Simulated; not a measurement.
# How far is this Cd3SeS2 from the hull?

The calculation used DFT PBE, scalar-relativistic, plane waves, PAW. All cells share a 420 eV cutoff and Γ-centred k meshes spaced at most about 0.3 Å⁻¹ (2π included). No spin polarisation.

Formation energies are uncorrected and refer to the elements' standard structures at the same level.

All energies are static (0 K, no zero-point motion). The reference forms of S and Se are held partly by dispersion forces, which this level lacks.

The competitors are the elements and 6 reference phases of this chemical system (from databases or known types: Cd2S, Cd2SeS, CdS, CdS2, CdSe, CdSe2), relaxed at the same level; other known phases may be missing.

The candidate was reached from: Se and S ordered on zinc blende sites.

Space group P3m1 (No. 156). a = 4.252 Å, b = 4.252 Å, c = 10.428 Å, α = 90.00°, β = 90.00°, γ = 120.00°
```
atom  site  symmetry       x       y       z
  Cd    1a       3m. 0.0000  0.0000  0.9910
  Cd    1b       3m. 0.3333  0.6667  0.6666
  Cd    1c       3m. 0.6667  0.3333  0.3429
  Se    1a       3m. 0.0000  0.0000  0.2479
   S    1b       3m. 0.3333  0.6667  0.9130
   S    1c       3m. 0.6667  0.3333  0.5887
```

Question: Into what would it decompose?

Answer: Its formation energy is -0.642 eV/atom. The lowest competing mixture at this composition is this:

| phase | space group | source | share of atoms | ΔE_f (eV/atom) |
| --- | --- | --- | --- | --- |
| CdS | P6_3mc (No. 186) | COD | 0.6667 | -0.660 |
| CdSe | F-43m (No. 216) | Materials Project | 0.3333 | -0.633 |

The mixture lies at -0.651 eV/atom, and the candidate lies 9 meV/atom above it. The candidate matches no cell in the subsets of the Crystallography Open Database and the Materials Project at hand. Such a margin is small enough for a metastable phase. Whether it is a true minimum wasn't tested by phonons.
